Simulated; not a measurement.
Si, P2/m layer, relaxed and computed with two functionals (plane waves, PAW).

```tsv
functional	a (Å)	thickness (Å)
PBE	…	…
r²SCAN+D4	5.719	0.89
```

Complete the blanks.


- PBE, a (Å): 5.715
- PBE, thickness (Å): 1.02

All cells were relaxed under the symmetry of their starts (and spin orders); stability against distortions was not tested throughout. Constructed layers (a layer type filled with these elements): Si, P2/m layer; Si, P2/m layer.

Potentials: the later of the program's two PAW sets.

The program is a plane-wave DFT code.
